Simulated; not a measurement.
An input:

Input:
```yaml
crystal:
  lattice:
    - [3.1865235701, 0.0, 0.0]
    - [0.0, 3.1865235701, 0.0]
    - [0.0, 0.0, 3.1865235701]
  atoms:
    - { symbol: Zn, position: [0.5, 0.5, 0.5] }
    - { symbol: Au, position: [0.0, 0.0, 0.0] }
kpoints:
  mp_grid: { grid: [13, 13, 13] }
  band_path:
    path:
      - [[0.0, 0.0, 0.0], [0.0, 0.5, 0.0], [0.5, 0.5, 0.0], [0.0, 0.0, 0.0], [0.5, 0.5, 0.5], [0.0, 0.5, 0.0]]  # Γ-X-M-Γ-R-X
      - [[0.5, 0.5, 0.5], [0.5, 0.5, 0.0]]  # R-M
    npoints: 18
basis: { xc_grid: 2 }
hamiltonian:
  xc: pbe
  pseudopotentials: { kind: paw }
scf:
  n_extra_bands: 8
  convergence: { dr2_threshold: 0.0000000001 }
  occupations: { method: gaussian, width: 0.1 }
checkpoint: { write: metal.run }
output:
  forces: true
  stress: true
  eigenvalues: true
  cutoff_correction: 700 eV
  dos:
    e_range: [-15.0, 12.0]
    de: 0.05
    nscf_kmesh: { grid: [19, 19, 19] }
    projected: { site_lists: { cell: [Au, Zn] } }
```

Question: How many symmetry operations and irreducible k-points will the run report?

Answer: 48 operations, 84 of 2197 k-points.

Question: With a cutoff of 420 eV, how many plane waves at Γ?

Answer: 619.

It took very roughly 11 core-seconds on shared server cores.

Space group Pm-3m (CsCl type). Symmetry was held in the PBE relaxation; of distortions, only those at the zone centre were tested. Spin–orbit coupling is left out wherever it is not named.

Potentials: the later of the program's two PAW sets.

The program is a plane-wave DFT code.
